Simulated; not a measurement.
An input:

Input:
```yaml
crystal:
  lattice:
    - [2.4042797218, 1.3881115446, 4.3749584389]
    - [-2.4042797218, 1.3881115446, 4.3749584389]
    - [0.0, -2.7762230892, 4.3749584389]
  atoms:
    - { symbol: Al, position: [0.1478758219, 0.1478758219, 0.1478758219] }
    - { symbol: Al, position: [0.8521241781, 0.8521241781, 0.8521241781] }
    - { symbol: Al, position: [0.3521241781, 0.3521241781, 0.3521241781] }
    - { symbol: Al, position: [0.6478758219, 0.6478758219, 0.6478758219] }
    - { symbol: O, position: [0.9438349724, 0.5561650276, 0.25] }
    - { symbol: O, position: [0.0561650276, 0.4438349724, 0.75] }
    - { symbol: O, position: [0.25, 0.9438349724, 0.5561650276] }
    - { symbol: O, position: [0.75, 0.0561650276, 0.4438349724] }
    - { symbol: O, position: [0.5561650276, 0.25, 0.9438349724] }
    - { symbol: O, position: [0.4438349724, 0.75, 0.0561650276] }
kpoints:
  mp_grid: { grid: [7, 7, 7] }
  band_path:
    path:
      - [[0.0, 0.0, 0.0], [0.5, 0.5, 0.5], [0.7662198763, 0.2337801237, 0.5]]  # Γ-T-H_2
      - [[0.5, -0.2337801237, 0.2337801237], [0.5, 0.0, 0.0], [0.0, 0.0, 0.0], [0.3668900618, -0.3668900618, 0.0]]  # H_0-L-Γ-S_0
      - [[0.6331099382, 0.0, 0.3668900618], [0.5, 0.0, 0.5], [0.0, 0.0, 0.0]]  # S_2-F-Γ
      - [VBM, CBM]
    npoints: 16
basis: { xc_grid: 2 }
hamiltonian:
  xc: pbe
  pseudopotentials: { kind: paw }
scf:
  n_extra_bands: 20
  convergence: { dr2_threshold: 0.0000000001 }
  occupations: { method: fixed }
checkpoint: { write: static.run }
output:
  forces: true
  stress: true
  eigenvalues: true
  cutoff_correction: 700 eV
  dos:
    e_range: [-15.0, 12.0]
    de: 0.05
    nscf_kmesh: { grid: [11, 11, 11] }
    projected: { site_lists: { cell: [Al, O] } }
```

Question: How many symmetry operations and irreducible k-points will the run report?

Answer: 12 operations, 44 of 343 k-points.

Question: With a cutoff of 420 eV, how many plane waves at Γ?

Answer: 1707.

It took about 50 core-seconds (a rough figure) on shared server cores.

Space group R-3c (corundum). The PBE relaxation kept the symmetry of its start.

Potentials: the later of the program's two PAW sets.

The program is a plane-wave DFT code.
